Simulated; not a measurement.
A run. Input:

Input:
```yaml
crystal:
  lattice:
    - [0.0, 2.79, 2.79]
    - [2.79, 0.0, 2.79]
    - [2.79, 2.79, 0.0]
  atoms:
    - { symbol: Ca, position: [0.0, 0.0, 0.0] }
kpoints:
  mp_grid: { grid: [10, 10, 10] }
basis: { xc_grid: 2 }
hamiltonian:
  xc: lda
  pseudopotentials: { kind: paw }
scf:
  occupations: { method: gaussian, width: 0.1 }
relax:
  f_tol: 0.02
  max_steps: 150
  cell: {}
output: { eigenvalues: true }
```

Output (shortened):

```
Pseudopotential: Ca, paw, valence charge 10
Functional definition: SPW92
Crystal: 1 atoms, lattice volume = 43.435 Å³
Basis set: ecut = 420 eV, 869 PW (Γ), exchange–correlation on 54×54×54 points (8 copies of the dense FFT grid, shifted against one another)
Bands: 9, of which v1, the nominal top of the filled ones, is band 5 counted from 1 (4 counted from 0)
Symmetry: 48 space group operations
Space group: Fm-3m (ITA 225), of the structure as read, at distance tolerance 3.5e-5 Å
k-points: 47 of 1000
SCF iter   1: F=—  HF=-1772.569562 eV  |F-HF|=—  |Δ(HF+E_count)|=         —  Δρ=3.54e-3  dr2=2.64e-3  ethr=1.77e-3  ⟨swp⟩=5.6  Hψ=3381  notcnv=0
preconditioner: auto → none
SCF iter   2: F=—  HF=-1772.569480 eV  |F-HF|=—  |Δ(HF+E_count)|=   8.12e-5  Δρ=1.93e-3  dr2=7.47e-4  ethr=2.64e-5  ⟨swp⟩=1.6  Hψ=863  notcnv=0
SCF iter   3: F=—  HF=-1772.569606 eV  |F-HF|=—  |Δ(HF+E_count)|=   1.26e-4  Δρ=2.41e-4  dr2=2.28e-5  ethr=7.47e-6  ⟨swp⟩=1.4  Hψ=441  notcnv=0
SCF iter   4: F=—  HF=-1772.569605 eV  |F-HF|=—  |Δ(HF+E_count)|=   1.46e-6  Δρ=4.23e-5  dr2=2.40e-7  ethr=2.28e-7  ⟨swp⟩=2.3  Hψ=662  notcnv=0
iter 5 did not close the SCF: its close was put off for the readings that it lacked (scf_convergence_deferred on its scf_iter line)
SCF iter   5: F=-1772.569605 eV  HF=-1772.569605 eV  |F-HF|=3.90e-9  |Δ(HF+E_count)|=   1.31e-7  Δρ=4.22e-6  dr2=1.33e-8  ethr=2.40e-9  ⟨swp⟩=2.9  Hψ=667  notcnv=0
SCF iter   6: F=-1772.569605 eV  HF=-1772.569605 eV  |F-HF|=3.01e-10  |Δ(HF+E_count)|=   1.79e-9  Δρ=9.10e-7  dr2=6.34e-10  ethr=1.33e-10  ⟨swp⟩=2.0  Hψ=1276  notcnv=0
SCF 1 converged in 6 iterations: F = -1772.569605 eV  dr2 = 6.34e-10
relax step   1: F+E_penalty+E_count = -1772.56960486 eV  Δ(F+E_penalty+E_count) = +0.000e0 eV  max|allowed force component| = 0.000e0 eV/Å  Δτ_max = 0.0000 Å  P = -2.073 GPa  Ω = 43.435 Å³  (6 SCF iters, dr2 threshold 1.00e-7 eV, accepted)
Crystal: 1 atoms, lattice volume = 41.163 Å³
Basis set: ecut = 420 eV, 821 PW (Γ), exchange–correlation on 54×54×54 points (8 copies of the dense FFT grid, shifted against one another)
iter 1 solved again at ethr=2.26e-6 eV; its pass at ethr=3.10e-3 eV (dr2=2.26e-4 eV) is discarded
SCF iter   1: F=—  HF=-1772.594042 eV  |F-HF|=—  |Δ(HF+E_count)|=         —  Δρ=6.52e-4  dr2=2.26e-4  ethr=2.26e-6  ⟨swp⟩=2.0  Hψ=3717  notcnv=0
preconditioner: auto → none
SCF iter   2: F=—  HF=-1772.594031 eV  |F-HF|=—  |Δ(HF+E_count)|=   1.05e-5  Δρ=3.42e-4  dr2=4.98e-5  ethr=2.26e-6  ⟨swp⟩=1.5  Hψ=469  notcnv=0
SCF iter   3: F=—  HF=-1772.594037 eV  |F-HF|=—  |Δ(HF+E_count)|=   6.06e-6  Δρ=5.93e-5  dr2=1.36e-6  ethr=4.98e-7  ⟨swp⟩=1.0  Hψ=423  notcnv=0
SCF iter   4: F=-1772.594037 eV  HF=-1772.594037 eV  |F-HF|=1.43e-9  |Δ(HF+E_count)|=   3.10e-7  Δρ=8.51e-6  dr2=8.22e-9  ethr=1.00e-9  ⟨swp⟩=3.0  Hψ=1726  notcnv=0
SCF 2 converged in 4 iterations: F = -1772.594037 eV  dr2 = 8.22e-9
relax step   2: F+E_penalty+E_count = -1772.59403707 eV  Δ(F+E_penalty+E_count) = -2.443e-2 eV  max|allowed force component| = 0.000e0 eV/Å  Δτ_max = 0.0000 Å  P = -1.339 GPa  Ω = 41.163 Å³  energy of the carried Pulay correction = +2.539e-5 eV  (4 SCF iters, …
Crystal: 1 atoms, lattice volume = 37.583 Å³
Basis set: ecut = 420 eV, 725 PW (Γ), exchange–correlation on 54×54×54 points (8 copies of the dense FFT grid, shifted against one another)
iter 1 solved again at ethr=7.65e-6 eV; its pass at ethr=3.10e-3 eV (dr2=7.65e-4 eV) is discarded
SCF iter   1: F=—  HF=-1772.607497 eV  |F-HF|=—  |Δ(HF+E_count)|=         —  Δρ=1.29e-3  dr2=7.46e-4  ethr=7.65e-6  ⟨swp⟩=1.4  Hψ=3876  notcnv=0
preconditioner: auto → none
SCF iter   2: F=—  HF=-1772.607476 eV  |F-HF|=—  |Δ(HF+E_count)|=   2.10e-5  Δρ=6.73e-4  dr2=1.70e-4  ethr=7.46e-6  ⟨swp⟩=1.3  Hψ=437  notcnv=0
SCF iter   3: F=—  HF=-1772.607492 eV  |F-HF|=—  |Δ(HF+E_count)|=   1.53e-5  Δρ=1.10e-4  dr2=4.05e-6  ethr=1.70e-6  ⟨swp⟩=1.0  Hψ=423  notcnv=0
SCF iter   4: F=—  HF=-1772.607492 eV  |F-HF|=—  |Δ(HF+E_count)|=   1.22e-7  Δρ=1.65e-5  dr2=2.46e-8  ethr=1.00e-9  ⟨swp⟩=3.6  Hψ=2298  notcnv=0
SCF iter   5: F=-1772.607492 eV  HF=-1772.607492 eV  |F-HF|=4.85e-10  |Δ(HF+E_count)|=  1.86e-10  Δρ=1.48e-6  dr2=6.18e-10  ethr=2.46e-10  ⟨swp⟩=2.0  Hψ=1300  notcnv=0
SCF 3 converged in 5 iterations: F = -1772.607492 eV  dr2 = 6.18e-10
relax step   3: F+E_penalty+E_count = -1772.60749168 eV  Δ(F+E_penalty+E_count) = -1.345e-2 eV  max|allowed force component| = 0.000e0 eV/Å  Δτ_max = 0.0000 Å  P = +0.233 GPa  Ω = 37.583 Å³  energy of the carried Pulay correction = +6.829e-5 eV  (5 SCF iters, …
Crystal: 1 atoms, lattice volume = 38.074 Å³
iter 1 solved again at ethr=2.23e-7 eV; its pass at ethr=3.10e-3 eV (dr2=2.23e-5 eV) is discarded
SCF iter   1: F=—  HF=-1772.607812 eV  |F-HF|=—  |Δ(HF+E_count)|=         —  Δρ=1.98e-4  dr2=1.76e-5  ethr=2.23e-7  ⟨swp⟩=2.2  Hψ=3611  notcnv=0
preconditioner: auto → none
SCF iter   2: F=—  HF=-1772.607812 eV  |F-HF|=—  |Δ(HF+E_count)|=   6.04e-8  Δρ=1.03e-4  dr2=4.13e-6  ethr=1.76e-7  ⟨swp⟩=1.1  Hψ=427  notcnv=0
SCF iter   3: F=-1772.607812 eV  HF=-1772.607812 eV  |F-HF|=5.40e-8  |Δ(HF+E_count)|=   4.23e-7  Δρ=1.54e-5  dr2=7.75e-8  ethr=1.00e-9  ⟨swp⟩=3.1  Hψ=1518  notcnv=0
SCF 4 converged in 3 iterations: F = -1772.607812 eV  dr2 = 7.75e-8
relax step   4: F+E_penalty+E_count = -1772.60781229 eV  Δ(F+E_penalty+E_count) = -3.206e-4 eV  max|allowed force component| = 0.000e0 eV/Å  Δτ_max = 0.0000 Å  P = -0.017 GPa  Ω = 38.074 Å³  energy of the carried Pulay correction = +6.218e-5 eV  (3 SCF iters, …
Crystal: 1 atoms, lattice volume = 38.074 Å³
iter 1 solved again at ethr=3.05e-8 eV; its pass at ethr=3.10e-3 eV (dr2=3.05e-6 eV) is discarded
SCF iter   1: F=—  HF=-1772.607783 eV  |F-HF|=—  |Δ(HF+E_count)|=         —  Δρ=4.81e-5  dr2=2.06e-7  ethr=3.05e-8  ⟨swp⟩=3.2  Hψ=4762  notcnv=0
preconditioner: auto → none
SCF iter   2: F=—  HF=-1772.607783 eV  |F-HF|=—  |Δ(HF+E_count)|=   6.15e-8  Δρ=2.15e-5  dr2=2.65e-8  ethr=2.06e-9  ⟨swp⟩=2.3  Hψ=655  notcnv=0
SCF iter   3: F=—  HF=-1772.607783 eV  |F-HF|=—  |Δ(HF+E_count)|=   1.88e-9  Δρ=5.26e-6  dr2=1.61e-9  ethr=2.65e-10  ⟨swp⟩=1.0  Hψ=423  notcnv=0
SCF iter   4: F=-1772.607783 eV  HF=-1772.607783 eV  |F-HF|=1.59e-12  |Δ(HF+E_count)|=  1.26e-10  Δρ=2.51e-7  dr2=9.37e-12  ethr=1.00e-12  ⟨swp⟩=4.7  Hψ=1787  notcnv=0
SCF 5 converged in 4 iterations: F = -1772.607783 eV  dr2 = 9.37e-12
relax step   5: F+E_penalty+E_count = -1772.60778343 eV  Δ(F+E_penalty+E_count) = +2.887e-5 eV  max|allowed force component| = 0.000e0 eV/Å  Δτ_max = 0.0000 Å  P = -0.019 GPa  Ω = 38.074 Å³  stress off target by 1.87e-2 GPa  SCF on the basis re-selected at …
basis re-selected at this cell: Δ(F+E_penalty+E_count) = +2.887e-5 eV, ΔP = -0.001 GPa vs the last step
SCF converged after 4 iterations
Stability not checked: this state was not tested for a lower state beside it, because too few of the mixer's solves of this state at the end of the SCF gave a …
Free energy (F): -1772.607783 eV
Harris-Foulkes:  -1772.607783 eV  (|F-HF|=1.59e-12)
Internal energy: -1772.599462 eV  (E = F + TS)
E sigma→0 (E₀):  -1772.603623 eV
Entropy (-TS):   -0.008321 eV (-8.321 meV/atom)
Fermi energy:    5.510381 eV
--- Per-component energies (eV) ---
  E_band       = -166.676159
  E_kinetic    = 275.942141
  E_local      = -819.934233  (includes V_loc(G=0)·N_el)
  E_nonlocal   = 67.262824
  E_hartree    = 272.228243
  E_xc         = -134.037162
  E_vxc        = -168.453908  (∫ρ·V_xc dr)
  E_paw        = -816.205761  (= ΣΔE_a)
  E_vpaw       = -65.949430  (= ΣTr[D̂ρ^β])
  E_aug_tail   = -0.000005  (compensation charges beyond the density's cutoff)
  E_ewald      = -618.138674
  E_core_change = 0.283166  (= ΣΔE_core)
  E_smearing   = -0.008321  (= −TS)
  E_closure    = 0.000000  (closes the sum)
  Σ components = -1772.607783   (vs F -1772.607783, Δ=0.00e0)
  [band-id]    e_kinetic+e_local+e_nonlocal+2·e_hartree+e_vxc+e_vpaw+e_augmentation_tail = -166.676126   (vs E_band -166.676159, Δ=3.30e-5)
--- Forces (eV/Å), atoms counted from 1 ---
  atom   1  Ca     0.00000000     0.00000000     0.00000000
  max |Σ_I F_I| component: 0.0 eV/Å
--- Stress (GPa, compression-positive) ---
       -0.018680       0.000000       0.000000
        0.000000      -0.018680       0.000000
        0.000000       0.000000      -0.018680
  P = ⅓ Tr σ = -0.0187 GPa (-0.187 kbar)
--- Band table (eV; the first three rows and the last of 47) ---
  k-point 0: bands = ["-35.9507", "-17.0881", "-17.0881", "-17.0881", "1.2773", "7.8217", "7.8217", "7.8217", "9.0221"]
  k-point 1: bands = ["-35.9485", "-17.1084", "-17.0908", "-17.0908", "1.4640", "7.6291", "7.8920", "7.8920", "8.9629"]
  k-point 2: bands = ["-35.9427", "-17.1610", "-17.0978", "-17.0978", "2.0019", "7.1583", "7.9923", "7.9923", "8.9369"]
  k-point 46: bands = ["-35.9198", "-17.2420", "-17.2049", "-17.1651", "5.5018", "6.0848", "6.3077", "8.3486", "10.0068"]
--- Relaxed structure (4 steps of the walk, 4 accepted, 1 SCFs on fresh bases) ---
  F+E_penalty+E_count = -1772.60778343 eV   max|allowed force component| = 0.000e0 eV/Å   (the final SCF, on the basis selected at the relaxed cell)
  cell:  # Å, volume = 38.0738 Å³
    - [0.0, 2.6701285312670704, 2.6701285312670704]
    - [2.6701285312670704, 0.0, 2.6701285312670704]
    - [2.6701285312670704, 2.6701285312670704, 0.0]
  atoms:
    - { symbol: Ca, position: [0.0, 0.0, 0.0] }
```

Cost: roughly 9 core-seconds on shared cores.

The cell was relaxed with LDA under the symmetry of its start.

Potentials: the later of the program's two PAW sets.

The program is a plane-wave DFT code.
